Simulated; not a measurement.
K3AuO (anti-perovskite, Pm-3m) under volume change, r²SCAN in a plane-wave PAW code, scaled uniformly.

```json
[
 {"V (Å³/atom)": "25.952", "E − E(relaxed) (meV/atom)": "18.6", "P (GPa)": "2.54", "gap on the k-mesh (eV)": "0.61"},
 {"V (Å³/atom)": "26.808", "E − E(relaxed) (meV/atom)": "7.7", "P (GPa)": "1.54", "gap on the k-mesh (eV)": "0.65"},
 {"V (Å³/atom)": "27.664", "E − E(relaxed) (meV/atom)": "1.8", "P (GPa)": "0.70", "gap on the k-mesh (eV)": "0.68"},
 {"V (Å³/atom)": "28.519", "E − E(relaxed) (meV/atom)": "0.0", "P (GPa)": "-0.01", "gap on the k-mesh (eV)": "0.72"},
 {"V (Å³/atom)": "29.375", "E − E(relaxed) (meV/atom)": "___", "P (GPa)": "___", "gap on the k-mesh (eV)": "___"},
 {"V (Å³/atom)": "30.230", "E − E(relaxed) (meV/atom)": "___", "P (GPa)": "___", "gap on the k-mesh (eV)": "___"},
 {"V (Å³/atom)": "31.086", "E − E(relaxed) (meV/atom)": "13.5", "P (GPa)": "-1.55", "gap on the k-mesh (eV)": "0.79"}
]
```

**Question.** What belongs in the gaps?

**Answer.** 
- 30.230, E − E(relaxed) (meV/atom): 6.4
- 30.230, P (GPa): -1.12
- 30.230, gap on the k-mesh (eV): 0.77
- 29.375, E − E(relaxed) (meV/atom): 1.7
- 29.375, P (GPa): -0.61
- 29.375, gap on the k-mesh (eV): 0.74

**Question.** What does a third-order Birch–Murnaghan fit give for V₀, B₀ and B′?

**Answer.** V₀ = 28.51 Å³/atom, B₀ = 21.8 GPa, B′ = 4.5.

**Question.** How does the gap respond to pressure near equilibrium?

**Answer.** dE_g/d ln V ≈ 1.0 eV, so dE_g/dP = −(dE_g/d ln V)/B₀ ≈ -45 meV/GPa (for the gap sampled on this mesh).

The first step of the workflow began from a Materials Project structure, measured or hypothetical; the Crystallography Open Database files this formula in space group No. 221, but the cells were not matched. Whether it is the stable phase at ambient conditions was not checked. Symmetry was held in the r²SCAN relaxation; whether a distortion lowers the energy is not shown. Scalar-relativistic: spin–orbit coupling is off unless named, which matters more the heavier the elements.

Potentials: the later of the program's two PAW sets.
